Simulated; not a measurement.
**Formation energy of CsCl-type PaSb**

Computed with an electronic-structure code (plane waves, PAW, 500 eV cutoff): r²SCAN, scalar-relativistic, collinear spin, 10×10×10 k-mesh, Gaussian smearing of 0.05 eV; PAW files: the program's generated set soft_2.

This is a trial structure: such lanthanide and actinide compounds mostly take the rock-salt structure.

It takes space group Pm-3m (No. 221, cubic). Conventional cell: a = 3.783 Å, b = 3.783 Å, c = 3.783 Å, α = 90.00°, β = 90.00°, γ = 90.00°. Around Pa (site symmetry m-3m) lie 8 Sb at 3.28 Å. Sb (site symmetry m-3m) is surrounded by 8 Pa at 3.28 Å. (Shells end 15 % past the nearest neighbour.)

The elements were computed in their standard states with the same datasets, cutoff and functional (metals past bismuth relaxed, though not below 94.5 % of their measured volumes, the rest of the way estimated from pressure and bulk modulus). The compound's run is ferromagnetic, with site spin moments Pa 1.42; Sb -0.09 μB. Absolute energies hang on the potentials; compare differences alone.

Energy of the relaxed cell (2 atoms, smearing extrapolated to zero): -20157.864 eV. Elements, in eV/atom: Pa -13657.573, Sb -6499.126.

Q: What is the formation energy?

A: [-20157.864 − (1 × -13657.573 + 1 × -6499.126)] / 2 = -0.58 eV/atom, or -56 kJ per mole of atoms.

The value is for 0 K, without zero-point energy. A negative value shows stability against the elements alone, not against other compounds or structures.

Scalar-relativistic only: spin–orbit splittings of the heavy atoms' levels are missing. The run wasn't fully tested for a lower electronic state. The order of the orbitals lowers the symmetry, along an axis that is one of several equivalent ones. Site moments are of spin, integrated over atomic spheres. No antiparallel order was tried.

Cost: 5 of the runs behind this (inputs of 2 atoms) took 30 s to 2.6 min of wall time each (median 2.4 min), on 2 threads of Arm Neoverse V2. Launch command: `dft run input.yaml --threads 2 --pin off --max-ram 3072MiB --backend cpu --events-out ev --progress --plain --runs-dir out`. The hosts were shared, so the times are rough. The program was a development build.
